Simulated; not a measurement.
input.yaml:

```yaml
crystal:
  lattice:
    - [3.4017806106, 0.0, 0.0]
    - [0.0, 3.4017806106, 0.0]
    - [0.0, 0.0, 3.4017806106]
  atoms:
    - { symbol: Pa, position: [0.0, 0.0, 0.0], spin: 2.0, spin_axis: [0.0, 0.0, 1.0] }
    - { symbol: S, position: [0.5, 0.5, 0.5] }
basis:
  ecutwfc: 420
  ecutrho_ratio: 4
kpoints:
  mp_grid: { grid: [10, 10, 10] }
hamiltonian:
  xc: pbe
scf:
  occupations: { method: gaussian, width: 0.05 }
output:
  forces: true
  stress: true
  eigenvalues: true
  populations: true
  hubbard: { sites: [{ species: Pa, l: f }] }
magnetization:
  noncollinear: true
  spin_orbit: true
```

This is a trial structure: such lanthanide and actinide compounds mostly take the rock-salt structure.

Task: Before reading the output: what should come out?

Result: Pressure 0.0 GPa, gap on the mesh zero (metallic), no spin moment left (PBE+SOC).

What the program printed, in part:

```
band count auto-derived: 38, from the close of a first SCF at 28 (N_el = 19.0; filled up to band 19; 28 by the electrons, moments and atoms)
Pseudopotentials: kind: paw_fr
Pseudopotential: Pa, paw_fr, valence charge 13, recommended cutoff 420 eV (normal), Pa.paw#standard-fr
Pseudopotential: S, paw_fr, valence charge 6, recommended cutoff 420 eV (normal), S.paw#standard-fr
Crystal: 2 atoms, lattice volume = 39.366 Å³
Basis set: ecut = 420 eV, 751 PW (Γ), exchange–correlation on 48×48×48 points (8 copies of the dense FFT grid, shifted against one another)
Bands: 28, of which v1, the nominal top of the filled ones, is band 19 counted from 1 (18 counted from 0)
Symmetry: 8 space group operations + 8 with time reversal
Magnetic group: BNS 123.345 (UNI 1005), of the structure as read, at distance tolerance 3.4e-5 Å
k-points: 126 of 1000 (time reversal used)
Projection manifold: j_resolved (fully-relativistic pseudo-atomic orbitals)
Initial density: superposition of atomic densities (chi_scale 0.1, normalization cell, long waves kept (reshape's long-wave potential 0.00 eV rms))
Starting moments: Σ|m| = 2 μB on 1 of 2 sites
Initial wavefunctions: pseudopotential atomic-orbital guess
Functional: x = pbe(κ = 0.804, μ = 0.21951), c = pbe(β = 0.06672)
```

SCF trace (energy estimate counted from the last row; the run made several SCF loops, for ionic steps, more bands or searches for a lower state, numbered loop.iteration):
| iteration | ΔE (eV) | density residual (eV) | M (μB) |
| --- | --- | --- | --- |
| 1.1 | -0.143 | 1.38e0 | 1.38e0 |
| 1.2 | -2.3e-03 | 4.75e-1 | 1.14e0 |
| 1.3 | 0.073 | 4.74e-2 | 1.07e0 |
| 1.4 | 0.059 | 5.32e-3 | 9.80e-1 |
| 1.5 | 0.045 | 5.20e-4 | 9.10e-1 |
| 1.6 | 0.035 | 3.16e-4 | 8.56e-1 |
| 1.7 | 0.029 | 1.46e-4 | 8.12e-1 |
| 1.8 | 0.024 | 4.60e-5 | 7.64e-1 |
| 1.9 | 0.021 | 1.01e-4 | 7.20e-1 |
| 1.10 | 0.018 | 3.62e-5 | 6.79e-1 |
| 1.11 | 0.011 | 8.62e-4 | 5.32e-1 |
| 1.12 | 4.7e-03 | 6.14e-4 | 3.15e-1 |
| 1.13 | 8.8e-04 | 1.51e-3 | 3.11e-2 |
| … | … | … | … |
| 2.5 | 0.000 | 2.54e-11 | 1.26e-4 |
| 2.6 | 0.000 | 7.18e-11 | 7.37e-5 |
| 2.7 | 0.000 | 2.91e-10 | 3.64e-5 |
| 2.8 | 0.000 | 2.31e-11 | 2.50e-5 |

```
SCF 2 converged in 8 iterations: F = -14631.162342 eV  dr2 = 2.31e-11
SCF converged after 27 iterations (19 of them on 28 bands)
Magnetization: |M| = 0.0000 μB,  M = ( 0.0000,  0.0000,  0.0000) μB
Absolute magnetization: 0.0000 μB (∫|m|, with the PAW one-centre terms)
  site 0: m = ( 0.0000,  0.0000,  0.0000) μB, |m| = 0.0000 μB  (R = 1.22 Å)
  site 1: m = ( 0.0000,  0.0000, +0.0000) μB, |m| = 0.0000 μB  (R = 1.22 Å)
Free energy (F): -14631.162342 eV
E sigma→0 (E₀):  -14631.159715 eV
Entropy (-TS):   -0.005253 eV (-2.626 meV/atom)
Fermi energy:    17.575094 eV
--- Forces (eV/Å), atoms counted from 1 ---
  atom   1  Pa     0.00000000     0.00000000     0.00000000
  atom   2  S      0.00000000     0.00000000     0.00000000
--- Stress (GPa, compression-positive) ---
        0.027147       0.000000       0.000000
        0.000000       0.027147       0.000000
        0.000000       0.000000       0.027101
  P = ⅓ Tr σ = 0.0271 GPa (0.271 kbar)
--- Band table (eV; the first three rows and the last of 126) ---
  k-point 0: bands = ["-24.4997", "-24.4997", "-7.0450", "-7.0450", "1.4514", "1.4514", "1.4514", "1.4514", "2.2960", "2.2960", "13.9919", "13.9919", "14.6540", "14.6540", "14.6540", "14.6540", "14.8526", "14.8526", "14.8527", "14.8527", "17.9119", "17.9119", "18.1339", "18.1339", "18.1339", "18.1339", "18.9595", "18.9595", "19.6709", "19.6709", "19.6709", "19.6710", "19.7965", "19.7966", "20.0593", "20.0593", "22.0889", "22.0889"]
  k-point 1: bands = ["-24.4890", "-24.4890", "-7.0743", "-7.0743", "0.9945", "0.9945", "1.4818", "1.4818", "2.7635", "2.7635", "13.5669", "13.5669", "14.2654", "14.2654", "14.5495", "14.5495", "14.9334", "14.9334", "15.4058", "15.4058", "17.8925", "17.8925", "18.0721", "18.0721", "18.1570", "18.1570", "18.9046", "18.9046", "19.5772", "19.5772", "19.5821", "19.5821", "19.9532", "19.9532", "20.4369", "20.4369", "22.2530", "22.2530"]
  k-point 2: bands = ["-24.4609", "-24.4609", "-7.1540", "-7.1540", "0.3600", "0.3600", "1.5629", "1.5629", "3.4599", "3.4599", "12.4640", "12.4641", "13.9573", "13.9573", "14.2654", "14.2654", "15.1678", "15.1678", "16.3569", "16.3569", "17.7971", "17.7971", "17.9458", "17.9458", "18.2296", "18.2296", "18.7652", "18.7652", "19.4176", "19.4176", "19.4394", "19.4394", "20.0673", "20.0673", "21.6063", "21.6063", "22.6371", "22.6371"]
  k-point 125: bands = ["-24.1739", "-24.1739", "-7.6931", "-7.6931", "0.0867", "0.0867", "0.0867", "0.0867", "4.0583", "4.0583", "10.2485", "10.2485", "10.2485", "10.2486", "10.2807", "10.2807", "18.1335", "18.1335", "18.1335", "18.1335", "18.4777", "18.4777", "18.5491", "18.5491", "19.2250", "19.2250", "19.2250", "19.2250", "19.3413", "19.3413", "22.3497", "22.3497", "24.6596", "24.6596", "24.6597", "24.6597", "25.0679", "25.0679"]
--- Löwdin populations: 2 sites ---
  site symbol       q [e]
     0     Pa     13.2392
     1      S      5.6822
--- Occupation matrices: 1 shell (Löwdin-built; ε = 2.00e-2, provisional) ---
  Pa0 f_5F spinor Tr n = 1.7216  λ = 0.073 0.073 0.073 0.073 0.073 0.073 0.119 0.119 0.130 0.130 0.196 0.196 0.196 0.196
```

The starting moments died out; a magnetic state reached from other starts isn't excluded.

Of two timed runs behind this (inputs of 2 atoms), the shorter needed 29 s of wall time and the longer 39 s, on 4 threads (processor not recorded). Of these: PBE single point with spin-orbit coupling, 39 s. The program was a development build.
